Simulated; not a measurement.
ZnO:
```yaml
crystal:
  lattice:
    - [0.00000, 2.16491, 2.16491]
    - [2.16491, 0.00000, 2.16491]
    - [2.16491, 2.16491, 0.00000]
  atoms:
    - { symbol: O, position: [0.00000, 0.00000, 0.00000] }
    - { symbol: Zn, position: [0.50000, 0.50000, 0.50000] }
```

Relaxed with PBE. Special points in fractions of this cell's reciprocal vectors: Γ (0.000, 0.000, 0.000); X (0.500, 0.000, 0.500); U (0.625, 0.250, 0.625); K (0.375, 0.375, 0.750); L (0.500, 0.500, 0.500); W (0.500, 0.250, 0.750).

### Question
List the band energies nearest the valence-band maximum at these points for PBE in a plane-wave PAW code.

### Answer
In eV from the valence-band maximum; about four levels below and three above (degenerate sets whole), none deeper than 8.9 eV; … stands for higher levels left out; points with the same levels are listed once.

| k | below | above |
|---|---|---|
| Γ | -4.64 -4.64 -1.24 -1.24 -1.24 | … |
| X | -4.34 -4.34 -4.07 -2.61 -2.61 | … |
| U | -4.40 -3.61 -3.05 -1.38 | … |
| L | -4.44 -4.44 -3.61 0.00 0.00 | … |
| W | -4.16 -3.31 -3.31 -2.07 | … |

Space group Fm-3m (rock salt). This is a known high-pressure phase of the composition, computed here at zero pressure and temperature. The cell was relaxed with PBE under the symmetry of its start; phonons on a q-mesh show no instability. The volume moved by 21 % from the start of the relaxation.

Potentials: the later of the program's two PAW sets.
